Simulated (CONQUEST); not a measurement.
Consider a self-consistent single point of TiN (P4mm, 8 atoms in the cell; from Materials Project mp-492, changed as shown).

```
CELL_PARAMETERS angstrom
      4.24125     0.00000     0.00000
      0.00000     4.24125     0.00000
      0.00000     0.00000     4.24125
ATOMIC_POSITIONS crystal
  Ti 0.00000 0.00000 0.00000
  Ti 0.00000 0.50000 0.50000
  Ti 0.50000 0.00000 0.50000
  Ti 0.50000 0.50000 0.00000
  N  0.50000 0.00000 0.01886
  N  0.50000 0.50000 0.50000
  N  0.00000 0.00000 0.50000
  N  0.00000 0.50000 0.00000
```

Computed with PBE, numerical atomic orbitals double-zeta with polarisation (the shipped basis), PseudoDojo norm-conserving potentials made for PBE (CONQUEST).

CONQUEST settings:

```
setting                                         value
---------------------  ------------------------------
basis                                             DZP
Diag.MPMeshX, Y, Z                              3 3 3
potentials             PseudoDojo norm-conserving PBE
Grid.GridCutoff                                140 Ha
DM.SolutionMethod                              diagon
Diag.kT                                   0.003675 Ha
Diag.GammaCentred                                true
minE.SCTolerance                              1.0e-06
SC.MaxIters                                       100
SC.LinearMixingFactor                             0.5
SC.KerkerPreCondition                            true
SC.KerkerFactor                            0.5 1/bohr
AtomMove.TypeOfRun                             static
```

Results:

- Number of valence electrons = 68
- Number of bands = 128
- Number of k-points after the program's reduction = 14
- Size of the basis = 128
- Number of SCF iterations = 16
- FFT grid = 48 × 48 × 48
- Free energy E − TS = -7601.9000 eV
- Fermi level (on the code's own zero) = -7.38 eV
- Pressure = 5.55 GPa
- Largest force (vector length) = 0.982 eV/Å

Forces (eV/Å):
```
atom     Fx     Fy      Fz
----  -----  -----  ------
Ti1   0.000  0.000   0.161
Ti2   0.000  0.000   0.096
Ti3   0.000  0.000   0.500
Ti4   0.000  0.000   0.161
N5    0.000  0.000  -0.982
N6    0.000  0.000   0.051
N7    0.000  0.000   0.051
N8    0.000  0.000  -0.040
```

Stress (GPa, positive for compression):
```
5.34  0.00  0.00
0.00  5.34  0.00
0.00  0.00  5.98
```

For comparison: a first run was changed to give this one (atom 5 moved by +0.08 angstrom along z), and from it to this one the free energy rises by 5.0 meV/atom, the pressure goes from 5.36 to 5.55 GPa and the largest force goes from under 0.1 to 0.98 eV/Å.

The program uses no crystal symmetry, so grid and mesh can part values that symmetry would make equal. The atom-centred basis is finite, which shifts total energies, pressures and forces against plane waves. The structure comes from a collection of computed structures, made at another level of theory; the collection holds predicted forms beside known ones. No clean gap shows at this smearing width and mesh (spacing up to 0.49 Å⁻¹); the mesh is coarse for partly filled bands, so the values carry mesh errors.

Cost on one core: very roughly 2.2 core-minutes.
